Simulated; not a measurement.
The relaxed structure here is a generated cell of NbP: the first start was made by placing the elements on the sites of a structure type, and the end was not matched to a known phase here, so it may be hypothetical.

One stationary structure of NbP. Space group Pmc2₁ (No. 26). All values below come from r2SCAN (plane waves to 500 eV, PAW, scalar-relativistic).

```cif
data_Nb6P6
_chemical_formula_sum 'P6 Nb6'
_space_group_name_H-M_alt 'P 1'
_space_group_IT_number 1
_cell_length_a 3.33241
_cell_length_b 9.58809
_cell_length_c 6.48467
_cell_angle_alpha 90.000
_cell_angle_beta 90.016
_cell_angle_gamma 90.000
loop_
_space_group_symop_operation_xyz
  'x, y, z'
loop_
_atom_site_label
_atom_site_type_symbol
_atom_site_fract_x
_atom_site_fract_y
_atom_site_fract_z
_atom_site_occupancy
P1 P 0.99431 0.71458 0.39474 1
P2 P 0.99431 0.28542 0.89474 1
P3 P 0.99381 0.07543 0.21381 1
P4 P 0.99477 0.59173 0.87629 1
P5 P 0.99381 0.92457 0.71381 1
P6 P 0.99477 0.40827 0.37629 1
Nb1 Nb 0.99318 0.81987 0.05650 1
Nb2 Nb 0.99318 0.18013 0.55650 1
Nb3 Nb 0.49366 0.07073 0.91786 1
Nb4 Nb 0.49464 0.55993 0.57031 1
Nb5 Nb 0.49366 0.92927 0.41786 1
Nb6 Nb 0.49464 0.44007 0.07031 1
```

| Property | Value |
|---|---|
| Volume per atom | 17.27 Å³ |
| Band gap | no gap (metallic) |
| Density of states at the Fermi level | about 0.50 states/eV/atom (0.05 eV Fermi–Dirac broadening, 14×5×7 k-mesh) |
| Shortest distances | Nb–P 2.41 Å; P–P 2.89 Å; Nb–Nb 3.06 Å |
| k-mesh | 14×5×7 |

No spin polarisation in the result.

It was reached from a disturbed copy of a P6/mmm (No. 191) cell (AFLOW prototype AB_hP6_191_f_ad (B35, as in CoSn)), against which it lies -0.41 eV/atom.
